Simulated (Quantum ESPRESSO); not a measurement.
```
CELL_PARAMETERS angstrom
      3.86926     0.00000     0.00000
      0.00000     3.86926     0.00000
      0.00000     0.00000     3.98651
ATOMIC_POSITIONS crystal
  Li 0.00000 0.50000 0.50000
  Li 0.50000 0.00000 0.50000
  Li 0.50000 0.50000 0.00000
  Cl 0.00000 0.00000 0.00000
  O  0.50000 0.50000 0.50000
```
The cell was made here from a computed Materials Project entry: strained by +2 % along the cube axis and by -1 % across it, atoms relaxed (PBE without dispersion, pw.x of a modified build of Quantum ESPRESSO, symmetry kept). The parent is Li3ClO in Pm-3m; whether this form has been observed was not checked. Stability against distortions was not tested.

A lattice sum over point charges, one formal value an element (Li +1, Cl -1, O -2), with no Sternheimer factor, costs far less than a self-consistent run. Taken along the main axis of each site's self-consistent tensor, it gives:

```
site              V along that axis, point charges (a.u.)
----------------  ---------------------------------------
Li1 (atoms 1, 2)                                   -0.112
Li2 (atom 3)                                       -0.095
O (atom 5)                                         -0.007
```

### Question
How do the values of PBE PAW (JTH datasets; density from pw.x of Quantum ESPRESSO, gradients reconstructed from it by a script) compare?

### Answer
```csv
site,"Vzz, PAW (a.u.)",PAW over point charges
Li1,-0.071,0.6
Li2,-0.063,0.7
O,0.051,-7.2
```
Along that axis the sign differs on O.  Cores are frozen. Against all-electron runs on small test molecules, this scheme's |Vzz| missed by +6 % on Li, −2 to +6 % on O.
